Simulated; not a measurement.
An input (plane waves, PAW) for NiAs-type RaTe that has something wrong with it:

```yaml
crystal:
  lattice:
    - [4.891021043707, -2.886751273886e-11, 0.0]
    - [-2.445510521828, 4.235748474309, 0.0]
    - [0.0, 0.0, 8.5939676794]
  atoms:
    - { symbol: Ra, position: [0.0, 0.0, 0.0] }
    - { symbol: Ra, position: [0.0, 0.0, 0.5] }
    - { symbol: Te, position: [0.3333333333333, 0.6666666666667, 0.25] }
    - { symbol: Te, position: [0.6666666666667, 0.3333333333333, 0.75] }
basis:
  ecutwfc: 600
  ecutrho_ratio: 5
kpoints:
  mp_grid: { grid: [6, 6, 4] }
hamiltonian:
  xc: lda
scf:
  occupations: { method: gaussian, width: 0.05 }
  max_iter: 1
output:
  forces: true
  stress: true
```

Launched as:
```sh
dft run input.yaml --threads 4 --pin off --max-ram 4096MiB --backend cpu --events-out ev --progress --plain --runs-dir out
```

Q: What is wrong with it?

A: Too few SCF iterations. Against the sound input: scf.max_iter: 1.

What the program printed:

```
SCF iter   1: F=—  HF=-43678.529861 eV  |F-HF|=—  |Δ(HF+E_count)|=         —  Δρ=4.13e-2  dr2=6.46e0
```

```
Error: did not converge after 1 iterations: dr2 = 6.46e0 (threshold 1.78e-7), under the density mixer `msr1`, which `scf.mixing.algorithm: auto` chose by the deck's other keys (type `scf.mixing.algorithm: msr1` to keep it); raise `scf.max_iter`, which need not help a stalled SCF, or adjust the mixing (`scf.mixing`) or, under a smearing, its width (`scf.occupations.width`, in either direction: another width is another result); this SCF holds its density and magnetisation to the symmetry operations that it keeps, and cannot end on a state that breaks one of them: if the state sought breaks one, re-run with `crystal.symmetry.detect: false`, without `crystal.symmetry.time_reversal: true`, on a non-collinear deck whose state breaks time reversal, with `crystal.symmetry.time_reversal: false` beside it (there exact exchange or a DFT+U term alone can polarise the run; a magnetic state wants starting …
```

The run ended without convergence. Cost: 2.7 s on 4 threads of Arm Neoverse N1, on a shared host, peak memory 0.95 GiB. The run before the change (LDA, 600 eV, 6×6×4 mesh) gave:

| run | P (GPa) | gap on the mesh (eV) | cell moment (μB) | largest force component (eV/Å) |
| --- | --- | --- | --- | --- |
| sound | 0.0 | 1.75 | – | 0.000 |

This is a trial structure: the heavier alkaline earths' oxides and chalcogenides take the rock-salt structure.

Of that run: Semilocal functionals underestimate band gaps, commonly by a third or more.
